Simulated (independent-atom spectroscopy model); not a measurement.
Ion backscattering of TiAl₂Cl₈

Material: TiAl₂Cl₈, density 1.901 g/cm³ (from a DFT-relaxed cell). Calculated for a thin film: kinematic factor at the mean atomic weight, Rutherford cross section in the laboratory frame with L'Ecuyer screening, area = atoms × cross section. Energy loss, isotope splitting and nuclear resonances are left out, resolution is ideal, and atoms about as light as the ion give no peak.

Conditions: 2 MeV ⁴He ions, scattering angle 170°.

| energy (keV) | assignment | relative intensity | kinematic factor | cross section (b/sr) |
| --- | --- | --- | --- | --- |
| 1105 | Al | 14.4 | 0.5525 | 0.212 |
| 1275 | Cl | 100.0 | 0.6375 | 0.370 |
| 1434 | Ti | 21.2 | 0.7170 | 0.626 |

Q: How do the shares of the listed intensity compare with the atomic fractions?

A: Cl: 73.8 % of the intensity, 72.7 % of the atoms; Ti: 15.6 % of the intensity, 9.1 % of the atoms; Al: 10.6 % of the intensity, 18.2 % of the atoms. The Rutherford cross section grows roughly as Z².
